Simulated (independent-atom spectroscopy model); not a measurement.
Calculated thin-foil intensities (RBEB ionisation, xraylib yields and rates) for an ideal detector. Only a fixed set of main lines is modelled (Kα, Kβ; from Sc Lℓ, Lη, Lα, Lβ1-4,6,15, Lγ1-3; from Gd Mα and Mβ, which are rough), and Siegbahn partners within 80 eV are merged at their weighted mean. Lines under 0.5 % are left out. Conditions: 100 keV beam, spectrum up to 40 keV.

**Question.** Every element of the compound shows at least one peak. Which elements are present, and in what ratio?

```
energy (keV)  relative intensity
       3.045                 3.7
       3.272                 1.2
       3.443               100.0
       3.663                42.2
       3.734                17.5
       3.792                0.76
       3.905                11.8
       3.954                 3.6
       4.132                 5.1
       4.331                 1.1
       4.376                 3.5
       4.465                92.2
       4.827                40.8
       4.897                16.0
       4.994                0.80
       5.157                14.6
       5.531                 6.6
       5.804                 3.7
      25.044                 7.2
      25.271                13.4
      28.471                 3.8
      29.111                0.71
      31.817                 4.3
      32.194                 7.9
      36.353                 2.3
```

In this model the signal per atom, relative to the largest, is 1.00 for the peak at 3.443, 0.922 for the peak at 4.465.

**Answer.** BaSn. Assignments: 3.045 Sn Lℓ, 3.272 Sn Lη, 3.443 Sn Lα1,2, 3.663 Sn Lβ1, 3.734 Sn Lβ3,4, 3.792 Sn Lβ6, 3.905 Sn Lβ2,15, 3.954 Ba Lℓ, 4.132 Sn Lγ1, 4.331 Ba Lη, 4.376 Sn Lγ2,3, 4.465 Ba Lα1,2, 4.827 Ba Lβ1, 4.897 Ba Lβ3,4, 4.994 Ba Lβ6, 5.157 Ba Lβ2,15, 5.531 Ba Lγ1, 5.804 Ba Lγ2,3, 25.044 Sn Kα2, 25.271 Sn Kα1, 28.471 Sn Kβ1,3, 29.111 Sn Kβ2, 31.817 Ba Kα2, 32.194 Ba Kα1, 36.353 Ba Kβ1,3. Intensity over signal per atom gives Sn 100.0/1.00 ≈ 100, Ba 92.2/0.922 ≈ 100, in the ratio 1 : 1.
